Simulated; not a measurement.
**Property card for Be**

Be:
```cif
data_Be8
_chemical_formula_sum 'Be8'
_space_group_name_H-M_alt 'Fd-3m :1'
_space_group_IT_number 227
_space_group_name_Hall 'F 4d 2 3 -1d'
_cell_length_a 4.87546
_cell_length_b 4.87546
_cell_length_c 4.87546
_cell_angle_alpha 90.000
_cell_angle_beta 90.000
_cell_angle_gamma 90.000
loop_
_atom_site_label
_atom_site_type_symbol
_atom_site_symmetry_multiplicity
_atom_site_Wyckoff_symbol
_atom_site_fract_x
_atom_site_fract_y
_atom_site_fract_z
_atom_site_occupancy
Be1 Be 8 b 0.50000 0.50000 0.50000 1
```
(The calculation used a cell of 2 atoms; values per cell refer to that cell.)

Space group Fd-3m (No. 227), diamond; conventional cell a = 4.875 Å, b = 4.875 Å, c = 4.875 Å, α = 90.00°, β = 90.00°, γ = 90.00°.

Method: PBEsol (plane waves, PAW). Geometry: relaxed at this level of theory. Other levels are named where they apply.

**Cell and energy**

```json
{
 "volume_per_atom": "14.49 Å³",
 "density": "1.03 g/cm³"
}
```

**Electronic structure**

```json
{
  "electronic_character": "metallic (no gap)",
  "Density of states at the Fermi level": "0.47 states/eV per atom (mean over ±0.08 eV)"
}
```

**Mechanics**

```json
{
 "Bulk modulus (Birch–Murnaghan fit)": "454 kbar",
 "Pressure derivative B′": "3.3",
 "Elastic constants (relaxed ions, GPa)": "C11 = 0.6, C12 = 67.6, C44 = -74.7",
 "mechanical_stability": "unstable (C has a negative eigenvalue)"
}
```

**Phonons**

```json
{
  "highest_zone_centre_frequency": "522 cm⁻¹",
  "zone_centre_stability": "no imaginary mode at Γ"
}
```

The start of the workflow was typed in or built on a structure type; neither database checked (COD, Materials Project) lists it. It is not the phase usual at ambient conditions (space group No. 194). The PBEsol relaxation kept the symmetry of its start. As this level gives no gap, shear constants depend on the k-mesh and smearing (Fermi–Dirac, 0.1 eV here). As this level gives no gap, phonon frequencies hold no LO–TO term and depend on the k-mesh and smearing (Fermi–Dirac, 0.1 eV here).

Potentials: the earlier of the program's two PAW sets. The files were generated under PBE; for other functionals the program regenerates the frozen cores, and for LDA and PBEsol the local potential too.
